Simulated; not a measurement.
AlN (zinc blende, F-43m) under volume change, plane-wave PAW LDA, scaled uniformly.

```
V (Å³/atom)  E − E(relaxed) (meV/atom)  P (GPa)
-----------  -------------------------  -------
9.313                              [?]      [?]
9.620                             26.7    14.65
9.927                              [?]      [?]
10.234                             0.0    -0.02
10.541                             5.8    -5.88
10.848                            22.0   -10.95
11.155                            47.3   -15.33
```

**Question.** Some entries are withheld; supply them.

**Answer.** 
- 9.313, E − E(relaxed) (meV/atom): 63.2
- 9.313, P (GPa): 23.77
- 9.927, E − E(relaxed) (meV/atom): 6.3
- 9.927, P (GPa): 6.78

**Question.** What does a third-order Birch–Murnaghan fit give for V₀, B₀ and B′?

**Answer.** V₀ = 10.23 Å³/atom, B₀ = 210 GPa, B′ = 3.9.

The cell was relaxed with LDA under the symmetry of its start.

Potentials: the earlier of the program's two PAW sets. The files were generated under PBE; for other functionals the program regenerates the frozen cores, and for LDA and PBEsol the local potential too.
